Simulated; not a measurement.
Geometry optimisation: input, command and trajectory.

```yaml
crystal:
  lattice:
    - [5.3793475274, 0.0, 0.0]
    - [0.0, 5.3793475274, 0.0]
    - [0.0, 0.0, 3.2772137883]
  atoms:
    - { symbol: Zr, position: [0.2962945827, 0.2962945827, 0.0] }
    - { symbol: Zr, position: [0.7037054173, 0.7037054173, 0.0] }
    - { symbol: Zr, position: [0.7962945827, 0.2037054173, 0.5] }
    - { symbol: Zr, position: [0.2037054173, 0.7962945827, 0.5] }
    - { symbol: O, position: [0.0, 0.0, 0.0] }
    - { symbol: O, position: [0.5, 0.5, 0.5] }
basis:
  ecutwfc: 420
kpoints:
  mp_grid: { grid: [8, 8, 12] }
hamiltonian:
  xc: pbe
scf:
  occupations: { method: gaussian, width: 0.1 }
output:
  forces: true
  stress: true
  eigenvalues: true
relax:
  adjacent_minimum: "off"
  f_tol: 0.01
  max_steps: 60
  cell: { stress_tol: 0.1 }
```

```bash
dft run input.yaml --threads 1 --pin off --max-ram 2560MiB --backend cpu --events-out ev --progress --plain --runs-dir out
```

Computed with DFT PBE, scalar-relativistic, plane waves, PAW.

Of 6 frames 6 are shown, positions in Å and forces in eV/Å; the SCF threshold varies from step to step. Steps run on the plane waves of an earlier cell, with a Pulay correction in the pressure. The basis is chosen afresh for the last frame, the zero of the energies, and at times for earlier ones too; energy and pressure step there, also at an unchanged geometry.

```xyz
6
Lattice="5.3793 0.0000 0.0000 0.0000 5.3793 0.0000 0.0000 0.0000 3.2772" Properties=species:S:1:pos:R:3:forces:R:3 pbc="T T T" step=1 free_energy_over_end_meV_per_atom=16.81 pressure_GPa=3.94
Zr    1.5939    1.5939    0.0000   -0.4875   -0.4875    0.0000
Zr    3.7855    3.7855    0.0000    0.4875    0.4875    0.0000
Zr    4.2835    1.0958    1.6386   -0.4875    0.4875    0.0000
Zr    1.0958    4.2835    1.6386    0.4875   -0.4875    0.0000
O     0.0000    0.0000    0.0000    0.0000    0.0000    0.0000
O     2.6897    2.6897    1.6386    0.0000    0.0000    0.0000
6
Lattice="5.5105 0.0000 0.0000 0.0000 5.5105 0.0000 0.0000 0.0000 3.2287" Properties=species:S:1:pos:R:3:forces:R:3 pbc="T T T" step=2 free_energy_over_end_meV_per_atom=10.32 pressure_GPa=-1.94
Zr    1.5869    1.5869    0.0000   -0.0399   -0.0399    0.0000
Zr    3.9236    3.9236    0.0000    0.0399    0.0399    0.0000
Zr    4.3421    1.1684    1.6144   -0.0399    0.0399    0.0000
Zr    1.1684    4.3421    1.6144    0.0399   -0.0399    0.0000
O     0.0000    0.0000    0.0000    0.0000    0.0000    0.0000
O     2.7552    2.7552    1.6144    0.0000    0.0000    0.0000
6
Lattice="5.4445 0.0000 0.0000 0.0000 5.4445 0.0000 0.0000 0.0000 3.2886" Properties=species:S:1:pos:R:3:forces:R:3 pbc="T T T" step=3 free_energy_over_end_meV_per_atom=1.63 pressure_GPa=-1.08
Zr    1.5768    1.5768    0.0000   -0.0701   -0.0701    0.0000
Zr    3.8677    3.8677    0.0000    0.0701    0.0701    0.0000
Zr    4.2991    1.1455    1.6443   -0.0701    0.0701    0.0000
Zr    1.1455    4.2991    1.6443    0.0701   -0.0701    0.0000
O     0.0000    0.0000    0.0000    0.0000    0.0000    0.0000
O     2.7223    2.7223    1.6443    0.0000    0.0000    0.0000
6
Lattice="5.4217 0.0000 0.0000 0.0000 5.4217 0.0000 0.0000 0.0000 3.2914" Properties=species:S:1:pos:R:3:forces:R:3 pbc="T T T" step=4 free_energy_over_end_meV_per_atom=0.58 pressure_GPa=0.16
Zr    1.5630    1.5630    0.0000    0.0087    0.0087    0.0000
Zr    3.8587    3.8587    0.0000   -0.0087   -0.0087    0.0000
Zr    4.2739    1.1478    1.6457    0.0087   -0.0087    0.0000
Zr    1.1478    4.2739    1.6457   -0.0087    0.0087    0.0000
O     0.0000    0.0000    0.0000    0.0000    0.0000    0.0000
O     2.7108    2.7108    1.6457    0.0000    0.0000    0.0000
6
Lattice="5.4233 0.0000 0.0000 0.0000 5.4233 0.0000 0.0000 0.0000 3.2925" Properties=species:S:1:pos:R:3:forces:R:3 pbc="T T T" step=5 free_energy_over_end_meV_per_atom=0.59 pressure_GPa=0.00
Zr    1.5644    1.5644    0.0000   -0.0004   -0.0004    0.0000
Zr    3.8590    3.8590    0.0000    0.0004    0.0004    0.0000
Zr    4.2760    1.1473    1.6462   -0.0004    0.0004    0.0000
Zr    1.1473    4.2760    1.6462    0.0004   -0.0004    0.0000
O     0.0000    0.0000    0.0000    0.0000    0.0000    0.0000
O     2.7117    2.7117    1.6462    0.0000    0.0000    0.0000
6
Lattice="5.4233 0.0000 0.0000 0.0000 5.4233 0.0000 0.0000 0.0000 3.2925" Properties=species:S:1:pos:R:3:forces:R:3 pbc="T T T" step=6 free_energy_over_end_meV_per_atom=0.00 pressure_GPa=0.07
Zr    1.5644    1.5644    0.0000   -0.0006   -0.0006    0.0000
Zr    3.8590    3.8590    0.0000    0.0006    0.0006    0.0000
Zr    4.2760    1.1473    1.6462   -0.0006    0.0006    0.0000
Zr    1.1473    4.2760    1.6462    0.0006   -0.0006    0.0000
O     0.0000    0.0000    0.0000    0.0000    0.0000    0.0000
O     2.7117    2.7117    1.6462    0.0000    0.0000    0.0000
```

The run took 4.5 min on 1 thread of Arm Neoverse N1, with other jobs on the host, peak memory 0.54 GiB.